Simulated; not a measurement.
An input:

Input:
```yaml
crystal:
  lattice:
    - [-1.5850951833, 1.5850951833, 5.0088267972]
    - [1.5850951833, -1.5850951833, 5.0088267972]
    - [1.5850951833, 1.5850951833, -5.0088267972]
  atoms:
    - { symbol: Mg, position: [0.6434964318, 0.6434964318, 0.0] }
    - { symbol: Mg, position: [0.3565035682, 0.3565035682, 0.0] }
    - { symbol: Rh, position: [0.0, 0.0, 0.0] }
kpoints:
  mp_grid: { grid: [18, 18, 18] }
basis: { xc_grid: 2 }
hamiltonian:
  xc: pbesol
  pseudopotentials: { kind: paw }
scf:
  occupations: { method: gaussian, width: 0.1 }
relax:
  f_tol: 0.002
  max_steps: 60
  cell: { stress_tol: 0.015 }
output: { eigenvalues: true }
```

### Question
How many symmetry operations and irreducible k-points will the run report?

### Answer
16 operations, 480 of 5832 k-points.

### Question
With a cutoff of 420 eV, how many plane waves at Γ?

### Answer
1005.

It took roughly 80 core-seconds on shared server cores.

Space group I4/mmm (MoSi2 or CaC2 type). The workflow started from a Materials Project entry (that database holds measured and hypothetical structures alike); the Crystallography Open Database copy checked does not list it. Its standing as an ambient phase is unchecked. The PBEsol relaxation kept the symmetry of its start; whether a distortion lowers the energy is not shown. The run is not spin-polarised.

Potentials: the later of the program's two PAW sets.

The program is a plane-wave DFT code.
